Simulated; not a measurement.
# Screening candidate structures of LuIn2SiAu2

Level of theory: DFT PBE, scalar-relativistic, plane waves, PAW. The screen uses 420 eV, coarse Γ-centred meshes (up to 0.6 Å⁻¹ on the start cell), Gaussian smearing of 0.2 eV, tolerances of 0.08 eV/Å and 0.8 GPa and 16 steps at most, with the symmetry of each start kept. No spin polarisation. Energies are free energies per atom, good to about 0.1 eV/atom between metallic cells, end volumes are rough, and groups of ends are read at 0.1 Å.

The candidates are structure types from databases with the species swapped, elements ordered on the sites of database types, cells proposed by chemical analogy and random cells on Wyckoff sites, with guessed sizes.

```csv
#,made from,sites,V start (Å³/atom)
1,proposed by analogy (P-3m1),Lu 1a; In 2d; Si 1b; Au 2d,20.6
2,Ho2ZnCuSi2 cell (Pmm2),"Lu 1c; In 1a, 1b; Si 1d; Au 1d, 1c",23.0
3,ordering on the Cu5Ge2 type (R3m),"Lu 3a; In 3a, 3a; Si 3a; Au 3a, 3a",21.7
4,random sites (P4/mmm),Lu 1d; In 2e; Si 1c; Au 2g,22.6
5,Nd2FeSi2Ru cell (P-4m2),Lu 1b; In 2g; Si 1a; Au 2g,23.3
6,proposed by analogy (P4/mmm),Lu 1a; In 2g; Si 1d; Au 2h,20.6
7,Tb2ZnCuSi2 cell (Pmm2),"Lu 1d; In 1a, 1b; Si 1c; Au 1d, 1c",23.0
8,CeAl2BRu2 cell (P4/mmm),Lu 1b; In 2h; Si 1a; Au 2f,22.2
9,CeAlCu2Ni2 cell (Cmmm),Lu 2a; In 4i; Si 2c; Au 4f,20.9
10,random sites (P-6m2),"Lu 1a; In 2g; Si 1f; Au 1e, 1d",26.8
11,random sites (P6/mmm),Lu 1b; In 2c; Si 1a; Au 2d,23.6
12,ordering on the S type (P3m1),"Lu 1b; In 1c, 1a; Si 1c; Au 1b, 1a",21.7
13,ordering on the Fe type (Cm),"Lu 2a; In 2a, 2a; Si 2a; Au 2a, 2a",21.7
14,LiCeCu2P2 cell (P-3m1),Lu 1b; In 2d; Si 1a; Au 2d,19.0
15,proposed by analogy (P4/mmm),Lu 1d; In 2g; Si 1a; Au 2h,20.6
16,proposed by analogy (P-4m2),"Lu 1a; In 1c, 1d; Si 1b; Au 2g",20.6
17,random sites (Cmmm),Lu 2d; In 4e; Si 2b; Au 4j,23.8
18,random sites (P4mm),"Lu 1a; In 1b, 1b; Si 1a; Au 2c",26.6
19,ordering on the PrAl3Ni2 type (Cmmm),Lu 2c; In 4f; Si 2a; Au 4i,21.7
20,Te2MoWSe2 cell (P3m1),"Lu 1a; In 1c, 1c; Si 1c; Au 1a, 1a",28.9
21,random sites (R-3m),Lu 3a; In 6c; Si 3b; Au 6c,22.9
22,random sites (P6mm),Lu 1a; In 2b; Si 1a; Au 2b,23.7
23,random sites (P4/mmm),"Lu 1a; In 1b, 1c; Si 1d; Au 2h",26.3
24,ordering on the Ge3As4 type (Cm),Lu 2a; In 4b; Si 2a; Au 4b,21.7
25,LiTbCu2P2 cell (P-3m1),Lu 1a; In 2d; Si 1b; Au 2d,18.9
26,random sites (P6/mmm),Lu 1a; In 2e; Si 1b; Au 2d,25.3
27,random sites (Amm2),Lu 2a; In 4c; Si 2a; Au 4c,25.9
28,random sites (P4mm),"Lu 1a; In 2c; Si 1b; Au 1b, 1b",21.4
29,random sites (Cmmm),"Lu 2a; In 4f; Si 2b; Au 2d, 2c",26.1
30,Li2MgCdP2 cell (P-4m2),"Lu 1a; In 1b, 1d; Si 1c; Au 2g",23.0
31,Te2MoWSe2 cell (P3m1),"Lu 1a; In 1a, 1a; Si 1b; Au 1b, 1b",28.9
32,ordering on the Ta2O5 type (Pmmm),"Lu 1h; In 2q; Si 1b; Au 1d, 1a",21.7
33,random sites (Fmmm),Lu 4b; In 8e; Si 4a; Au 8d,23.4
34,random sites (P6/mmm),Lu 1a; In 2e; Si 1b; Au 2c,25.0
35,random sites (P4mm),"Lu 1b; In 2c; Si 1b; Au 1a, 1b",22.1
36,random sites (I4/mmm),Lu 2a; In 4c; Si 2b; Au 4d,23.0
37,PrSi2Mo2C cell (P4/mmm),Lu 1b; In 2f; Si 1a; Au 2h,19.1
38,LaCr2Si2C cell (P4/mmm),Lu 1a; In 2e; Si 1b; Au 2h,20.0
39,ordering on the CoSn type (Cmmm),Lu 2a; In 4j; Si 2b; Au 4e,21.7
```

Question: What does the screen give?

Answer: The lowest end has space group P-4m2 (No. 115) and 21.8 Å³/atom; only candidate 5 reaches it. The lowest start before relaxing, candidate 6, ends close behind. 4 other ends lie within 0.1 eV/atom of it, so the top isn't resolved yet.

| # | E start (eV/atom) | E end (eV/atom) | end group | V end (Å³/atom) | finished | same end as |
| --- | --- | --- | --- | --- | --- | --- |
| 5 | 0.45 | 0.00 | P-4m2 | 21.8 | yes | - |
| 16 | 0.16 | 0.04 | P-4m2 | 23.4 | yes | - |
| 21 | 4.44 | 0.05 | R-3m | 21.8 | stopped early | - |
| 3 | 0.31 | 0.05 | R3m | 25.1 | yes | - |
| 14 | 0.87 | 0.08 | P-3m1 | 20.8 | yes | - |
| 1 | 0.26 | 0.08 | P-3m1 | 20.9 | yes | 14 |
| 25 | 0.55 | 0.08 | P-3m1 | 20.8 | yes | 14 |
| 6 | 0.13 | 0.10 | P4/mmm | 21.4 | yes | - |
| 30 | 0.14 | 0.11 | P-4m2 | 23.6 | yes | - |
| 11 | 0.41 | 0.11 | P6/mmm | 22.5 | yes | - |
| 24 | 1.54 | 0.13 | Cm | 23.2 | yes | - |
| 27 | 3.28 | 0.14 | Amm2 | 22.8 | stopped early | - |
| 18 | 0.70 | 0.14 | P4mm | 22.9 | yes | - |
| 12 | 0.15 | 0.14 | P3m1 | 21.7 | yes | - |
| 22 | 1.46 | 0.17 | P6mm | 21.0 | stopped early | - |
| 13 | 0.31 | 0.19 | R3m | 23.0 | yes | - |
| 7 | 0.43 | 0.25 | Pmm2 | 23.6 | yes | - |
| 2 | 0.52 | 0.25 | Pmm2 | 23.9 | yes | 7 |
| 15 | 0.36 | 0.28 | P4/mmm | 21.0 | yes | - |
| 17 | 1.05 | 0.28 | Cmmm | 21.9 | yes | - |
| 39 | 0.39 | 0.29 | Cmmm | 24.0 | yes | - |
| 28 | 5.22 | 0.30 | P4mm | 25.6 | yes | - |
| 33 | 0.48 | 0.31 | Fmmm | 25.3 | yes | - |
| 8 | 0.47 | 0.31 | P4/mmm | 23.8 | yes | - |
| 9 | 0.36 | 0.33 | Cmmm | 22.3 | yes | - |
| 31 | 2.72 | 0.36 | P3m1 | 39.0 | yes | - |
| 19 | 0.62 | 0.42 | Cmmm | 24.7 | yes | - |
| 20 | 2.33 | 0.43 | P3m1 | 37.7 | yes | - |
| 37 | 1.04 | 0.46 | P4/mmm | 24.6 | yes | - |
| 38 | 1.08 | 0.46 | P4/mmm | 24.7 | yes | 37 |
| 29 | 2.84 | 0.47 | Cmmm | 26.6 | yes | - |
| 10 | 0.70 | 0.51 | P-6m2 | 29.3 | yes | - |
| 23 | 1.82 | 0.65 | P4/mmm | 28.6 | yes | - |
| 32 | 2.41 | 0.70 | Pmmm | 36.3 | yes | - |
| 35 | 3.31 | 0.72 | P4mm | 30.2 | stopped early | - |
| 34 | 2.41 | 0.79 | P6/mmm | 40.3 | yes | - |
| 26 | 3.65 | 0.84 | P6/mmm | 34.5 | yes | - |
| 4 | 1.87 | 0.90 | P4/mmm | 30.3 | yes | - |
| 36 | 2.36 | 0.91 | I4/mmm | 30.0 | yes | - |

Energies count from the lowest end; groups are read at 0.1 Å. Cells stopped early, at the step cap or the time limit, are upper bounds. Ends are matched loosely, so a merged end can be a slightly distorted copy, and ends listed apart can be strained forms of one structure.

Spin–orbit coupling, which can matter for Au, is left out. The runs shown took about 28 CPU minutes on AMD EPYC 9R45 96-Core Processor (Zen 5), a shared host. Some structure types and database cells were kept out of the candidates from the start, so a known form may be missing.
